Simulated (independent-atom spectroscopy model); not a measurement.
## Ga₄Fe₃: neutron scattering length density

Material: Ga₄Fe₃, density 7.654 g/cm³ (from a DFT-relaxed cell). Computed from tabulated neutron scattering lengths and cross sections; absorption goes as the wavelength, and magnetic scattering is left out.

Wavelength 6 Å.

| Item | Value |
| --- | --- |
| Scattering length density | 5.94 × 10⁻⁶ Å⁻² |
| Critical q | 0.0173 Å⁻¹ |
| Absorption coefficient | 0.644 cm⁻¹ |
| Incoherent coefficient | 0.0190 cm⁻¹ |
| N × coherent cross section (no crystal structure) | 0.623 cm⁻¹ |
| 1/e length, absorption and incoherent | 15.1 mm |
| X-ray scattering length density at Cu Kα (rₑNΣf₁, Henke) | 56.3 × 10⁻⁶ Å⁻² |
